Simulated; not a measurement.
A relaxation computed with an electronic-structure code, from input to last step.

```yaml
crystal:
  lattice:
    - [2.9549159637, 0.0, 0.0]
    - [-1.4774579819, 2.5590322906, 0.0]
    - [0.0, 0.0, 5.7624908328]
  atoms:
    - { symbol: V, position: [0.3333333333, 0.6666666667, 0.3440425168] }
    - { symbol: V, position: [0.6666666667, 0.3333333333, 0.6559574832] }
    - { symbol: Ge, position: [0.0, 0.0, 0.0] }
basis:
  ecutwfc: 500
kpoints:
  mp_grid: { grid: [18, 18, 8] }
hamiltonian:
  xc: r2scan
scf:
  occupations: { method: gaussian, width: 0.1 }
output:
  forces: true
  stress: true
  eigenvalues: true
relax:
  adjacent_minimum: "off"
  f_tol: 0.01
  max_steps: 60
  cell: { stress_tol: 0.1 }
```

```bash
dft run input.yaml --threads 1 --pin off --max-ram 2560MiB --backend cpu --events-out ev --progress --plain --runs-dir out
```

Method: DFT r2SCAN, scalar-relativistic, plane waves, PAW.

Of 6 frames 5 are shown, positions in Å and forces in eV/Å; the SCF threshold varies from step to step. Steps run on the plane waves of an earlier cell, with a Pulay correction in the pressure. The basis is chosen afresh for the last frame, the zero of the energies, and at times for earlier ones too; energy and pressure step there, also at an unchanged geometry. The mark taken_back stands on steps that the optimiser undid.

```xyz
3
Lattice="2.9549 0.0000 0.0000 -1.4775 2.5590 0.0000 0.0000 0.0000 5.7625" Properties=species:S:1:pos:R:3:forces:R:3 pbc="T T T" step=1 free_energy_over_end_meV_per_atom=1.06 pressure_GPa=0.12
V     0.0000    1.7060    1.9825    0.0000    0.0000    0.1903
V     1.4775    0.8530    3.7799    0.0000    0.0000   -0.1903
Ge    0.0000    0.0000    0.0000    0.0000    0.0000    0.0000
3
Lattice="2.9499 0.0000 0.0000 -1.4750 2.5547 0.0000 0.0000 0.0000 5.7856" Properties=species:S:1:pos:R:3:forces:R:3 pbc="T T T" step=2 free_energy_over_end_meV_per_atom=0.19 pressure_GPa=0.04
V     0.0000    1.7031    1.9978    0.0000    0.0000    0.0868
V     1.4750    0.8516    3.7878    0.0000    0.0000   -0.0868
Ge    0.0000    0.0000    0.0000    0.0000    0.0000    0.0000
3
Lattice="2.9476 0.0000 0.0000 -1.4738 2.5527 0.0000 0.0000 0.0000 5.7990" Properties=species:S:1:pos:R:3:forces:R:3 pbc="T T T" step=3 free_energy_over_end_meV_per_atom=0.02 pressure_GPa=-0.01
V     0.0000    1.7018    2.0084    0.0000    0.0000   -0.0165
V     1.4738    0.8509    3.7906    0.0000    0.0000    0.0165
Ge    0.0000    0.0000    0.0000    0.0000    0.0000    0.0000
3
Lattice="2.9454 0.0000 0.0000 -1.4727 2.5508 0.0000 0.0000 0.0000 5.8035" Properties=species:S:1:pos:R:3:forces:R:3 pbc="T T T" step=4 free_energy_over_end_meV_per_atom=0.01 pressure_GPa=0.06 taken_back
V     0.0000    1.7005    2.0095    0.0000    0.0000    0.0096
V     1.4727    0.8503    3.7941    0.0000    0.0000   -0.0096
Ge    0.0000    0.0000    0.0000    0.0000    0.0000    0.0000
3
Lattice="2.9469 0.0000 0.0000 -1.4735 2.5521 0.0000 0.0000 0.0000 5.8006" Properties=species:S:1:pos:R:3:forces:R:3 pbc="T T T" step=6 free_energy_over_end_meV_per_atom=0.00 pressure_GPa=0.00
V     0.0000    1.7014    2.0085    0.0000    0.0000   -0.0002
V     1.4735    0.8507    3.7921    0.0000    0.0000    0.0002
Ge    0.0000    0.0000    0.0000    0.0000    0.0000    0.0000
```

The run took 3.6 min on 1 thread of Arm Neoverse V1, on a shared host, peak memory 0.68 GiB.